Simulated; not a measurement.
Hf₂N₂O:
Space group C2/m (No. 12); a = 13.6407 Å, b = 3.2503 Å, c = 8.1512 Å, α = γ = 90.00°, β = 100.35°

| atom | site | symmetry | x | y | z |
|---|---|---|---|---|---|
| Hf | 4i | m | 0.0311 | 0.0000 | 0.8082 |
| Hf | 4i | m | 0.3700 | 0.0000 | 0.5253 |
| Hf | 4i | m | 0.1950 | 0.5000 | 0.1313 |
| N | 4i | m | 0.4634 | 0.0000 | 0.3432 |
| N | 4i | m | 0.3280 | 0.5000 | 0.0362 |
| N | 4i | m | 0.1259 | 0.0000 | 0.2853 |
| O | 4i | m | 0.2111 | 0.0000 | 0.6172 |
| O | 2b | 2/m | 0.0000 | 0.5000 | 0.0000 |
(The calculation used a cell of 15 atoms; values per cell refer to that cell.)

Relaxed at zero pressure with DFT-r²SCAN with PAW potentials.

Task: The volume is raised by 3 % and shape and atoms relax at that volume. What pressure results, and how do the axes share the change?

Result: -6.4 GPa; a 1.5 %, b 0.9 %, c 0.7 %; the energy rises by 7 meV/atom.

Task: The gap sampled on the k-mesh is 2.40 eV before. And after?

Result: 2.43 eV.

Task: Give the new structure.

Result: 
Space group C2/m (No. 12); a = 13.840 Å, b = 3.278 Å, c = 8.207 Å, α = γ = 90.00°, β = 100.43°

| atom | site | symmetry | x | y | z |
|---|---|---|---|---|---|
| Hf | 4i | m | 0.0309 | 0.0000 | 0.8080 |
| Hf | 4i | m | 0.3700 | 0.0000 | 0.5252 |
| Hf | 4i | m | 0.1958 | 0.5000 | 0.1311 |
| N | 4i | m | 0.4624 | 0.0000 | 0.3423 |
| N | 4i | m | 0.3278 | 0.5000 | 0.0350 |
| N | 4i | m | 0.1245 | 0.0000 | 0.2866 |
| O | 4i | m | 0.2119 | 0.0000 | 0.6173 |
| O | 2b | 2/m | 0.0000 | 0.5000 | 0.0000 |

The phase is kept; no other phase was compared at this pressure.

The first step of the workflow began from a Materials Project structure, measured or hypothetical; the Crystallography Open Database copy checked does not list it. Whether it is the stable phase at ambient conditions was not checked. The cell was relaxed with r²SCAN under the symmetry of its start; whether a distortion lowers the energy is not shown. The run is not spin-polarised. Spin–orbit coupling is left out wherever it is not named.

Potentials: the later of the program's two PAW sets.
